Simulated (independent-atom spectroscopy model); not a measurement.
Simulated primary fluorescence of a thick homogeneous sample (Sherman equation, xraylib cascade cross sections); no secondary enhancement or detector response. Only a fixed set of main lines is modelled (Kα, Kβ; from Sc Lℓ, Lη, Lα, Lβ1-4,6,15, Lγ1-3; from Gd Mα and Mβ, which are rough), and Siegbahn partners within 80 eV are merged at their weighted mean. Lines under 1 keV or 0.3 % are left out. Conditions: 30 keV photons, incidence 90°, take-off 30° from the surface.

Question: Every element of the compound shows at least one peak. Which elements are present, and in what ratio?

```csv
energy (keV),relative intensity
2.050,1.5
2.127,0.83
5.177,0.35
5.843,11.6
6.438,2.4
6.457,9.5
6.571,3.6
6.844,2.9
7.484,1.6
7.784,1.3
8.266,4.0
9.362,11.1
9.443,100.0
9.876,93.5
9.975,2.0
10.840,1.9
10.854,12.7
10.980,17.3
11.071,94.0
11.101,0.39
11.235,13.1
11.248,25.4
12.942,15.8
13.273,3.1
13.361,3.4
```

Answer: EuGePt. Assignments: 2.050 Pt Mα1,2, 2.127 Pt Mβ, 5.177 Eu Lℓ, 5.843 Eu Lα1,2, 6.438 Eu Lβ4, 6.457 Eu Lβ1, 6.571 Eu Lβ3, 6.844 Eu Lβ2,15, 7.484 Eu Lγ1, 7.784 Eu Lγ2,3, 8.266 Pt Lℓ, 9.362 Pt Lα2, 9.443 Pt Lα1, 9.876 Ge Kα1,2, 9.975 Pt Lη, 10.840 Pt Lβ6, 10.854 Pt Lβ4, 10.980 Ge Kβ1,3, 11.071 Pt Lβ1, 11.101 Ge Kβ2, 11.235 Pt Lβ3, 11.248 Pt Lβ2,15, 12.942 Pt Lγ1, 13.273 Pt Lγ2, 13.361 Pt Lγ3. In a thick sample the intensity ratios also depend on absorption in the matrix, so the composition follows only by matching a full calculation.
